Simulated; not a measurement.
SrIr2:
```
SrIr2
1.0
    0.00000     3.87282     3.87282
    3.87282     0.00000     3.87282
    3.87282     3.87282     0.00000
Ir Sr
4 2
Direct
  0.12500   0.12500   0.12500
  0.62500   0.12500   0.12500
  0.12500   0.12500   0.62500
  0.12500   0.62500   0.12500
  0.50000   0.50000   0.50000
  0.75000   0.75000   0.75000
```

Relaxed with PBE. Special points in fractions of this cell's reciprocal vectors: Γ (0.000, 0.000, 0.000); X (0.500, 0.000, 0.500); U (0.625, 0.250, 0.625); K (0.375, 0.375, 0.750); L (0.500, 0.500, 0.500); W (0.500, 0.250, 0.750).

**Question.** List the band energies nearest the Fermi level at these points for PBE (plane waves, PAW).

**Answer.** In eV from the Fermi level; about four levels below and three above (degenerate sets whole), none deeper than 8.9 eV; points with the same levels are listed once.

```
k                          below                above
-  -----------------------------  -------------------
Γ  -0.25 -0.25 -0.25 -0.16 -0.16       0.95 0.95 1.28
X        -0.27 -0.27 -0.15 -0.15  1.88 1.88 3.88 3.88
U         -1.05 -0.66 -0.53 0.00       0.31 1.29 2.31
L  -1.63 -1.63 -0.38 -0.38 -0.36       0.03 0.03 1.89
W        -0.80 -0.80 -0.75 -0.75  0.30 0.30 1.54 1.54
```

Space group Fd-3m (cubic Laves (MgCu2 type)). The workflow started from an entry of the Crystallography Open Database (COD). Whether it is the stable phase at ambient conditions was not checked. Symmetry was held in the PBE relaxation; whether a distortion lowers the energy is not shown. The run is not spin-polarised. Scalar-relativistic: spin–orbit coupling is off unless named, which matters more the heavier the elements.

Potentials: the later of the program's two PAW sets.
